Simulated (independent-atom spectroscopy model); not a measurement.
Peak areas are calculated for a homogeneous solid (computed cross sections, dipole angular factors, TPP-2M paths, tabulated binding energies of the elements, no chemical shifts). The TPP-2M gap parameter is set to 0, which shortens the paths if the solid is an insulator. Listed are full shells bound by more than 14 eV, with kinetic energy above 150 eV and area above 1 % of the strongest (a doublet is listed only if both partners pass the cuts on binding and kinetic energy, and then whole if its stronger partner passes 1 %); Auger lines and the 2s levels of N, O and F are left out, and shallow levels are bands in real solids. Conditions: photon energy 1253.6 eV, 54.7° between source and analyser; density 5.433 g/cm³.

Q: Every element of the compound shows at least one peak. Which elements are present, and in what ratio?

```csv
binding energy (eV),relative intensity
16.8,2.1
19.3,1.0
24.1,7.7
30.3,3.6
34.3,1.0
52.0,3.9
102.5,18.0
105.3,12.4
162.5,33.6
163.6,17.2
182.4,100.0
191.2,68.4
196.0,11.4
205.8,5.3
230.9,35.8
274.7,4.4
339.7,47.7
388.7,18.9
480.5,15.4
836.0,64.0
853.0,42.8
```

In this model the signal per atom, relative to the largest, is 1.00 for the peak at 836.0, 0.521 for the peak at 182.4, 0.0933 for the peak at 230.9.

A: LaYb₃S₆. Assignments: 16.8 La 5p3/2, 19.3 La 5p1/2, 24.1 Yb 5p3/2, 30.3 Yb 5p1/2, 34.3 La 5s, 52.0 Yb 5s, 102.5 La 4d5/2, 105.3 La 4d3/2, 162.5 S 2p3/2, 163.6 S 2p1/2, 182.4 Yb 4d5/2, 191.2 Yb 4d3/2, 196.0 La 4p3/2, 205.8 La 4p1/2, 230.9 S 2s, 274.7 La 4s, 339.7 Yb 4p3/2, 388.7 Yb 4p1/2, 480.5 Yb 4s, 836.0 La 3d5/2, 853.0 La 3d3/2. Intensity over signal per atom gives La 64.0/1.00 ≈ 64, Yb 100.0/0.521 ≈ 190, S 35.8/0.0933 ≈ 380, in the ratio 1 : 3 : 6.
